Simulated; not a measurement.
GaSi₂N:
```
CELL_PARAMETERS angstrom
      1.43811     0.83029     8.50845
     -1.43811     0.83029     8.50845
      0.00000    -1.66058     8.50845
ATOMIC_POSITIONS crystal
  Ga 0.98909 0.98909 0.98909
  N  0.85485 0.85485 0.85485
  Si 0.49957 0.49957 0.49957
  Si 0.40645 0.40645 0.40645
```

Relaxed with r²SCAN. Special points in fractions of this cell's reciprocal vectors: Γ (0.000, 0.000, 0.000); T (0.500, 0.500, 0.500); H2 (0.827, 0.173, 0.500); H0 (0.500, -0.173, 0.173); L (0.500, 0.000, 0.000); S0 (0.337, -0.337, 0.000); S2 (0.663, 0.000, 0.337); F (0.500, 0.000, 0.500).

**Question.** List the band energies nearest the Fermi level at these points for DFT-r²SCAN with PAW potentials.

**Answer.** In eV from the Fermi level of a 16×16×16 k-mesh (8.99 eV; a 25×25×25 mesh puts it at 9.07 eV, above the level listed at L as 0.05, so that level's filling is unsettled); about four levels below and three above (degenerate sets whole), none deeper than 8.9 eV; points with the same levels are listed once.

```csv
k,below,above
Γ,-6.55 -5.08 -5.08 -4.20,1.65 4.23 6.84 6.84
T,-7.46 -5.08 -5.08 -2.86,0.28 4.93 6.84 6.84
H2,-4.61 -3.32 -2.90 -0.95,0.18 1.90 2.57
L,-6.41 -5.03 -4.15 -1.98,0.05 1.19 3.90
S0,-4.64 -3.33 -2.90 -0.93,0.17 1.91 2.54
F,-4.94 -3.84 -2.42 -0.26,1.67 3.85 3.91
```

Space group R3m. The start of the workflow was typed in or built on a structure type; neither database checked (COD, Materials Project) lists it. Its standing as an ambient phase is unchecked. Symmetry was held in the r²SCAN relaxation; whether a distortion lowers the energy is not shown. Spin–orbit coupling is left out wherever it is not named.

Potentials: the earlier of the program's two PAW sets.
